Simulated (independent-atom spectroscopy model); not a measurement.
Simulated ion backscattering from a thin film (Rutherford cross sections with L'Ecuyer screening, mean atomic weights, no energy loss or resonances); ideal resolution, and atoms about as light as the ion give no peak. Conditions: 2 MeV ⁴He ions, scattering angle 120°.

Problem. Every element of the compound shows at least one peak. Which elements are present, and in what ratio?

```
energy (keV)  relative intensity
        1612                76.6
        1765               100.0
```

In this model the signal per atom, relative to the largest, is 0.383 for the peak at 1612, 1.00 for the peak at 1765.

Solution. Fe₂Mo. Assignments: 1612 Fe, 1765 Mo. Intensity over signal per atom gives Fe 76.6/0.383 ≈ 200, Mo 100.0/1.00 ≈ 100, in the ratio 2 : 1.
